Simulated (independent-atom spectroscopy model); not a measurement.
## Electron-excited X-ray lines of Li₄Cr₃Ni₂Sb₃O₁₆

Material: Li₄Cr₃Ni₂Sb₃O₁₆, density 4.87 g/cm³ (from a DFT-relaxed cell). Calculated thin-foil intensities (RBEB ionisation, xraylib yields and rates) for an ideal detector. Only a fixed set of main lines is modelled (Kα, Kβ; from Sc Lℓ, Lη, Lα, Lβ1-4,6,15, Lγ1-3; from Gd Mα and Mβ, which are rough), and Siegbahn partners within 80 eV are merged at their weighted mean. Lines under 0.5 % are left out.

Input settings:

```yaml
task: "edx"
elements: ["Li", "Cr", "Ni", "Sb", "O"]
counts: [4, 3, 2, 3, 16]
density: 4.87   # g/cm^3
beam_energy: 200.0   # keV
range_end: 10   # keV
```

Conditions: 200 keV beam, spectrum up to 10 keV.

| energy (keV) | assignment | relative intensity |
| --- | --- | --- |
| 0.500 | Cr Lℓ | 3.1 |
| 0.510 | Cr Lη | 0.92 |
| 0.525 | O Kα1,2 | 100.0 |
| 0.572 | Cr Lα1,2 | 19.4 |
| 0.581 | Cr Lβ1 | 6.1 |
| 0.652 | Cr Lβ3,4 | 1.4 |
| 0.743 | Ni Lℓ | 1.7 |
| 0.851 | Ni Lα1,2 | 22.2 |
| 0.868 | Ni Lβ1 | 6.1 |
| 0.940 | Ni Lβ3,4 | 1.2 |
| 3.188 | Sb Lℓ | 1.5 |
| 3.604 | Sb Lα1,2 | 38.9 |
| 3.844 | Sb Lβ1 | 17.0 |
| 3.915 | Sb Lβ3,4 | 6.5 |
| 4.101 | Sb Lβ2,15 | 4.9 |
| 4.349 | Sb Lγ1 | 2.2 |
| 4.600 | Sb Lγ2,3 | 1.3 |
| 5.412 | Cr Kα1,2 | 38.0 |
| 5.947 | Cr Kβ1,3 | 4.9 |
| 7.472 | Ni Kα1,2 | 23.8 |
| 8.265 | Ni Kβ1,3 | 3.2 |

Q: How do the shares of the listed intensity compare with the atomic fractions?

A: O: 32.9 % of the intensity, 57.1 % of the atoms; Cr: 24.2 % of the intensity, 10.7 % of the atoms; Sb: 23.8 % of the intensity, 10.7 % of the atoms; Ni: 19.1 % of the intensity, 7.1 % of the atoms. Ionisation cross sections and fluorescence yields differ from line to line. No peak is listed for Li (not excited, outside the range or under the cut).
